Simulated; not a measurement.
B (α-B12), relaxed with PBE (plane waves, PAW): a = 4.8984 Å, b = 4.8984 Å, c = 12.5457 Å, α = 90.00°, β = 90.00°, γ = 120.00°.

```
Quantity  Value
--------  -----
gap (eV)   1.44
```

### Question
The same phase is relaxed and computed with PBEsol in the same code. What are the cell and these values now?

### Answer
a = 4.8762 Å, b = 4.8762 Å, c = 12.4988 Å, α = 90.00°, β = 90.00°, γ = 120.00°.

- gap (eV): 1.34

All cells were relaxed under the symmetry of their starts (and spin orders); stability against distortions was not tested throughout.

Potentials: the earlier of the program's two PAW sets. The files were generated under PBE; for other functionals the program regenerates the frozen cores, and for LDA and PBEsol the local potential too.

The program is a plane-wave DFT code.
